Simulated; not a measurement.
## ¹²³Sb NMR of the central transition in ZnSbF₅

Cell: a Materials Project structure (computed, not necessarily an observed phase), taken as it stands.

Space group Cc (No. 9); a = 9.2086, b = 6.5207, c = 8.9796 Å, β = 119.65°.

```csv
site,Wyckoff,site symmetry,x,y,z
Zn,4a,1,0.4978,0.9992,0.2568
Sb,4a,1,0.4965,0.5191,0.0111
F5,4a,1,0.5006,0.6433,0.8090
F7,4a,1,0.2627,0.9388,0.6311
F8,4a,1,0.7336,0.9563,0.8314
F9,4a,1,0.5290,0.2296,0.9140
F10,4a,1,0.4690,0.1619,0.5435
```

One atom of each set is listed; the run and its k-mesh use a cell of 14 atoms with edges of 5.64, 5.64, 8.98 Å.

All values are calculated (DFT, PBE, plane waves and PAW, scalar-relativistic, 420 eV cutoff, Γ-centred 5×5×3 k-points, Fermi–Dirac smearing 0.02 eV), not measured.

¹²³Sb has I = 7/2 and Q = -692.0 mb (Pyykkö 2018); at 23.5 T its Larmor frequency is ν₀ = 130.5 MHz (from the bare nuclear moment; shielding lowers the observed one by a per cent or two). Only the quadrupole interaction is simulated: positions count from each site's isotropic chemical shift, and shift anisotropy, dipolar and J coupling are left out.

Problem. Simulate the second-order pattern (static powder, Gaussian broadening 400 kHz) of site Sb (5 F at 2.01–2.18 Å).

Solution. The calculation gives C_Q = 292 MHz and η = 0.30, so ν_Q = 20.9 MHz and the centre of gravity lies at -13154 ppm (-1717 kHz).

```
offset (kHz)  height
     -7939.0       0
     -7620.0       1
     -7301.1      15
     -6982.1      42
     -6663.2      48
     -6344.2      50
     -6025.3      53
     -5706.3      55
     -5387.4      59
     -5068.4      63
     -4749.5      68
     -4430.5      77
     -4111.6      94
     -3792.6     100
     -3473.7      82
     -3154.7      72
     -2835.8      66
     -2516.8      63
     -2197.9      60
     -1878.9      59
     -1560.0      57
     -1241.0      56
      -922.1      56
      -603.1      56
      -284.2      56
        34.8      52
       353.7      46
       672.7      46
       991.6      49
      1310.6      53
      1629.5      58
      1948.5      68
      2267.4      90
      2586.4      98
      2905.3      67
      3224.3      52
      3543.2      42
      3862.2      15
      4181.1       1
      4500.1       0
```

At Sb V_zz points along its shortest bond, to F (within 4°).

With ν_Q/ν₀ up to 0.16, terms beyond second order are no longer negligible.

Without spin–orbit coupling (the program notes it for Sb) the gradients can shift by some per cent, and by up to a factor of two, as the program warns. With these PAW files V_zz is typically within 2 to 3 % of all-electron values, but misses above 10 % occur on Sb.

Time and hardware: the run behind this (14 atoms in its input) took 51 s of wall time on one thread of Arm Neoverse V2. The command was `dft run input.yaml --threads 1 --pin off --max-ram 2560MiB --backend cpu --events-out ev --progress --plain --runs-dir out`. The host was shared with other jobs. The program was a development build.
